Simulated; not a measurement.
Geometry optimisation: input, command and trajectory.

```yaml
crystal:
  lattice:
    - [3.5912431301, 0.0, 0.0]
    - [-1.7956215651, 3.1101077819, 0.0]
    - [0.0, 0.0, 12.7231452036]
  atoms:
    - { symbol: Li, position: [0.0, 0.0, 0.0] }
    - { symbol: Li, position: [0.0, 0.0, 0.5] }
    - { symbol: Mg, position: [0.3333333333, 0.6666666667, 0.08955] }
    - { symbol: Mg, position: [0.6666666667, 0.3333333333, 0.58955] }
    - { symbol: Mg, position: [0.3333333333, 0.6666666667, 0.41045] }
    - { symbol: Mg, position: [0.6666666667, 0.3333333333, 0.91045] }
    - { symbol: Au, position: [0.3333333333, 0.6666666667, 0.25] }
    - { symbol: Au, position: [0.6666666667, 0.3333333333, 0.75] }
basis:
  ecutwfc: 420
kpoints:
  mp_grid: { grid: [6, 6, 2] }
hamiltonian:
  xc: pbe
scf:
  occupations: { method: gaussian, width: 0.1 }
  lower_state_search: "off"
output:
  forces: true
  stress: true
  eigenvalues: true
relax:
  adjacent_minimum: "off"
  f_tol: 0.04
  max_steps: 70
  cell: { stress_tol: 0.4 }
```

```bash
dft run input.yaml --threads 1 --pin off --max-ram 2560MiB --backend cpu --events-out ev --progress --plain --runs-dir out
```

These are results of DFT PBE, scalar-relativistic, plane waves, PAW, not measurements.

Of 23 frames 10 are shown, positions in Å and forces in eV/Å; the SCF threshold varies from step to step. Steps run on the plane waves of an earlier cell, with a Pulay correction in the pressure. The basis is chosen afresh for the last frame, the zero of the energies, and at times for earlier ones too; energy and pressure can step there, also at an unchanged geometry. Here that happened at steps 14 (-115 meV/atom, 6.5 GPa), 21 (-2 meV/atom, 0.2 GPa); frames between the last choice of the basis and such a step carry an error that grows, as the cell changes, to that size.

```xyz
8
Lattice="3.5912 0.0000 0.0000 -1.7956 3.1101 0.0000 0.0000 0.0000 12.7231" Properties=species:S:1:pos:R:3:forces:R:3 pbc="T T T" step=1 free_energy_over_end_meV_per_atom=1359.10 pressure_GPa=32.52
Li    0.0000    0.0000    0.0000    0.0000    0.0000    0.0000
Li    0.0000    0.0000    6.3616    0.0000    0.0000    0.0000
Mg    0.0000    2.0734    1.1394    0.0000    0.0000   -5.3827
Mg    1.7956    1.0367    7.5009    0.0000    0.0000   -5.3827
Mg    0.0000    2.0734    5.2222    0.0000    0.0000    5.3827
Mg    1.7956    1.0367   11.5838    0.0000    0.0000    5.3827
Au    0.0000    2.0734    3.1808    0.0000    0.0000    0.0000
Au    1.7956    1.0367    9.5424    0.0000    0.0000    0.0000
8
Lattice="3.6788 0.0000 0.0000 -1.8394 3.1859 0.0000 0.0000 0.0000 13.9622" Properties=species:S:1:pos:R:3:forces:R:3 pbc="T T T" step=3 free_energy_over_end_meV_per_atom=701.32 pressure_GPa=12.39
Li    0.0000    0.0000    0.0000    0.0000    0.0000    0.0000
Li    0.0000    0.0000    6.9811    0.0000    0.0000    0.0000
Mg    0.0000    2.1239    1.1788    0.0000    0.0000   -0.5100
Mg    1.8394    1.0620    8.1599    0.0000    0.0000   -0.5100
Mg    0.0000    2.1239    5.8023    0.0000    0.0000    0.5100
Mg    1.8394    1.0620   12.7834    0.0000    0.0000    0.5100
Au    0.0000    2.1239    3.4905    0.0000    0.0000    0.0000
Au    1.8394    1.0620   10.4716    0.0000    0.0000    0.0000
8
Lattice="3.7475 0.0000 0.0000 -1.8737 3.2454 0.0000 0.0000 0.0000 15.8336" Properties=species:S:1:pos:R:3:forces:R:3 pbc="T T T" step=6 free_energy_over_end_meV_per_atom=442.94 pressure_GPa=1.43
Li    0.0000    0.0000    0.0000    0.0000    0.0000    0.0000
Li    0.0000    0.0000    7.9168    0.0000    0.0000    0.0000
Mg    0.0000    2.1636    1.4695    0.0000    0.0000    0.1395
Mg    1.8737    1.0818    9.3863    0.0000    0.0000    0.1395
Mg    0.0000    2.1636    6.4473    0.0000    0.0000   -0.1395
Mg    1.8737    1.0818   14.3641    0.0000    0.0000   -0.1395
Au    0.0000    2.1636    3.9584    0.0000    0.0000    0.0000
Au    1.8737    1.0818   11.8752    0.0000    0.0000    0.0000
8
Lattice="3.5047 0.0000 0.0000 -1.7524 3.0352 0.0000 0.0000 0.0000 17.0766" Properties=species:S:1:pos:R:3:forces:R:3 pbc="T T T" step=8 free_energy_over_end_meV_per_atom=366.26 pressure_GPa=-1.96
Li    0.0000    0.0000    0.0000    0.0000    0.0000    0.0000
Li    0.0000    0.0000    8.5383    0.0000    0.0000    0.0000
Mg    0.0000    2.0235    1.7804    0.0000    0.0000    0.0847
Mg    1.7524    1.0117   10.3187    0.0000    0.0000    0.0847
Mg    0.0000    2.0235    6.7579    0.0000    0.0000   -0.0847
Mg    1.7524    1.0117   15.2962    0.0000    0.0000   -0.0847
Au    0.0000    2.0235    4.2691    0.0000    0.0000    0.0000
Au    1.7524    1.0117   12.8074    0.0000    0.0000    0.0000
8
Lattice="3.1016 0.0000 0.0000 -1.5508 2.6860 0.0000 0.0000 0.0000 17.8783" Properties=species:S:1:pos:R:3:forces:R:3 pbc="T T T" step=11 free_energy_over_end_meV_per_atom=279.93 pressure_GPa=-1.76
Li    0.0000    0.0000    0.0000    0.0000    0.0000    0.0000
Li    0.0000    0.0000    8.9391    0.0000    0.0000    0.0000
Mg    0.0000    1.7907    1.9491    0.0000    0.0000    0.0607
Mg    1.5508    0.8953   10.8882    0.0000    0.0000    0.0607
Mg    0.0000    1.7907    6.9901    0.0000    0.0000   -0.0607
Mg    1.5508    0.8953   15.9292    0.0000    0.0000   -0.0607
Au    0.0000    1.7907    4.4696    0.0000    0.0000    0.0000
Au    1.5508    0.8953   13.4087    0.0000    0.0000    0.0000
8
Lattice="3.0829 0.0000 0.0000 -1.5414 2.6699 0.0000 0.0000 0.0000 17.7492" Properties=species:S:1:pos:R:3:forces:R:3 pbc="T T T" step=13 free_energy_over_end_meV_per_atom=277.85 pressure_GPa=0.05
Li    0.0000    0.0000    0.0000    0.0000    0.0000    0.0000
Li    0.0000    0.0000    8.8746    0.0000    0.0000    0.0000
Mg    0.0000    1.7799    1.9333    0.0000    0.0000   -0.0045
Mg    1.5414    0.8900   10.8079    0.0000    0.0000   -0.0045
Mg    0.0000    1.7799    6.9413    0.0000    0.0000    0.0045
Mg    1.5414    0.8900   15.8159    0.0000    0.0000    0.0045
Au    0.0000    1.7799    4.4373    0.0000    0.0000    0.0000
Au    1.5414    0.8900   13.3119    0.0000    0.0000    0.0000
8
Lattice="3.0506 0.0000 0.0000 -1.5253 2.6419 0.0000 0.0000 0.0000 19.0205" Properties=species:S:1:pos:R:3:forces:R:3 pbc="T T T" step=16 free_energy_over_end_meV_per_atom=51.65 pressure_GPa=3.39
Li    0.0000    0.0000    0.0000    0.0000    0.0000    0.0000
Li    0.0000    0.0000    9.5102    0.0000    0.0000    0.0000
Mg    0.0000    1.7613    2.1869    0.0000    0.0000   -0.0244
Mg    1.5253    0.8806   11.6971    0.0000    0.0000   -0.0244
Mg    0.0000    1.7613    7.3233    0.0000    0.0000    0.0244
Mg    1.5253    0.8806   16.8336    0.0000    0.0000    0.0244
Au    0.0000    1.7613    4.7551    0.0000    0.0000    0.0000
Au    1.5253    0.8806   14.2653    0.0000    0.0000    0.0000
8
Lattice="3.0273 0.0000 0.0000 -1.5137 2.6217 0.0000 0.0000 0.0000 20.2766" Properties=species:S:1:pos:R:3:forces:R:3 pbc="T T T" step=18 free_energy_over_end_meV_per_atom=5.06 pressure_GPa=0.52
Li    0.0000    0.0000    0.0000    0.0000    0.0000    0.0000
Li    0.0000    0.0000   10.1383    0.0000    0.0000    0.0000
Mg    0.0000    1.7478    2.3858    0.0000    0.0000    0.0651
Mg    1.5137    0.8739   12.5241    0.0000    0.0000    0.0651
Mg    0.0000    1.7478    7.7525    0.0000    0.0000   -0.0651
Mg    1.5137    0.8739   17.8908    0.0000    0.0000   -0.0651
Au    0.0000    1.7478    5.0691    0.0000    0.0000    0.0000
Au    1.5137    0.8739   15.2074    0.0000    0.0000    0.0000
8
Lattice="3.0195 0.0000 0.0000 -1.5098 2.6150 0.0000 0.0000 0.0000 20.6832" Properties=species:S:1:pos:R:3:forces:R:3 pbc="T T T" step=21 free_energy_over_end_meV_per_atom=0.19 pressure_GPa=0.09
Li    0.0000    0.0000    0.0000    0.0000    0.0000    0.0000
Li    0.0000    0.0000   10.3416    0.0000    0.0000    0.0000
Mg    0.0000    1.7433    2.4671    0.0000    0.0000    0.0004
Mg    1.5098    0.8717   12.8087    0.0000    0.0000    0.0004
Mg    0.0000    1.7433    7.8745    0.0000    0.0000   -0.0004
Mg    1.5098    0.8717   18.2161    0.0000    0.0000   -0.0004
Au    0.0000    1.7433    5.1708    0.0000    0.0000    0.0000
Au    1.5098    0.8717   15.5124    0.0000    0.0000    0.0000
8
Lattice="3.0144 0.0000 0.0000 -1.5072 2.6106 0.0000 0.0000 0.0000 20.7844" Properties=species:S:1:pos:R:3:forces:R:3 pbc="T T T" step=23 free_energy_over_end_meV_per_atom=0.00 pressure_GPa=0.04
Li    0.0000    0.0000    0.0000    0.0000    0.0000    0.0000
Li    0.0000    0.0000   10.3922    0.0000    0.0000    0.0000
Mg    0.0000    1.7404    2.4840    0.0000    0.0000   -0.0017
Mg    1.5072    0.8702   12.8761    0.0000    0.0000   -0.0017
Mg    0.0000    1.7404    7.9082    0.0000    0.0000    0.0017
Mg    1.5072    0.8702   18.3004    0.0000    0.0000    0.0017
Au    0.0000    1.7404    5.1961    0.0000    0.0000    0.0000
Au    1.5072    0.8702   15.5883    0.0000    0.0000    0.0000
```

The start puts this composition into another compound's structure type, which needn't suit it. At the end the space group is P6_3/mmc (tolerance 0.05 Å).

Time: 2.2 min on 1 thread of Arm Neoverse V2, with other jobs on the host, peak memory 0.45 GiB.

The k mesh is coarse. Spin–orbit coupling is left out, which can shift energies with elements as heavy as these.